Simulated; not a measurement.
TePd in space group Cmcm (No. 63; Te on 4c, Pd on 4c), the unnamed program at the PBE level (PAW), all energies at zero smearing, with the estimated change up to a 700 eV cutoff added, with one set of potentials and settings (totals compare only within such a set). Cell of 4 atoms (2 Te, 2 Pd): -27906.913 eV.

```
element              reference phase  E (eV/atom)
-------  ---------------------------  -----------
Te       P3_221, 3 atoms in the cell   -6980.0553
Pd        Fm-3m, 1 atoms in the cell   -6972.9107
```

Formation energy per atom, worked out: (-27906.913 − 2×(-6980.0553) − 2×(-6972.9107))/4 = -0.245 eV/atom (-24 kJ per mol of atoms), at 0 K, without zero-point energy or fitted corrections.

The start of the workflow was typed in or built on a structure type; neither database checked (COD, Materials Project) lists it. COD files the formula under space group No. 194, so this cell is another polymorph or a model. Its standing as an ambient phase is unchecked. The PBE relaxation kept the symmetry of its start; its stability against distortions is not shown here. No spin polarisation was allowed. The references are the lowest solids computed at this level, not always the standard phases. Scalar-relativistic: spin–orbit coupling is off unless named, which matters more the heavier the elements.

Potentials: the earlier of the program's two PAW sets.
